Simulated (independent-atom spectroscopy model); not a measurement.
X-ray reflectivity of InSb / GaN

Simulated: specular X-ray reflectivity by Parratt recursion with Névot-Croce roughness and Henke factors; no beam divergence or background; θ is the grazing angle of incidence, not 2θ. Photon energy 8047.8 eV; layers from the top.

| layer | density (g/cm³) | thickness (nm) | roughness of its top (nm) |
| --- | --- | --- | --- |
| InSb | 4.92 | 4.54 | 0.37 |
| GaN | 6.15 | substrate | 0.89 |

(θ (°), log₁₀ R): (0.100, -0.03), (0.150, -0.04), (0.200, -0.06), (0.250, -0.09), (0.300, -0.13), (0.350, -0.75), (0.400, -1.53), (0.450, -2.01), (0.500, -2.32), (0.550, -2.49), (0.600, -2.57), (0.650, -2.63), (0.700, -2.69), (0.750, -2.76), (0.800, -2.84), (0.850, -2.93), (0.900, -3.03), (0.950, -3.14), (1.000, -3.25), (1.050, -3.38), (1.100, -3.51), (1.150, -3.64), (1.200, -3.77), (1.250, -3.89), (1.300, -4.00), (1.350, -4.10), (1.400, -4.19), (1.450, -4.26), (1.500, -4.33), (1.550, -4.39), (1.600, -4.44), (1.650, -4.50), (1.700, -4.56), (1.750, -4.62), (1.800, -4.68), (1.850, -4.75), (1.900, -4.82), (1.950, -4.89), (2.000, -4.97), (2.050, -5.04), (2.100, -5.11), (2.150, -5.19), (2.200, -5.26), (2.250, -5.32), (2.300, -5.39), (2.350, -5.46), (2.400, -5.52), (2.450, -5.59), (2.500, -5.65), (2.550, -5.71)

The reflectivity stays below one half from 0.35° on. Away from its ends the grid shows no minima deeper than 0.02 in log₁₀ R, and log₁₀ R is -5.7 at 2.55°.
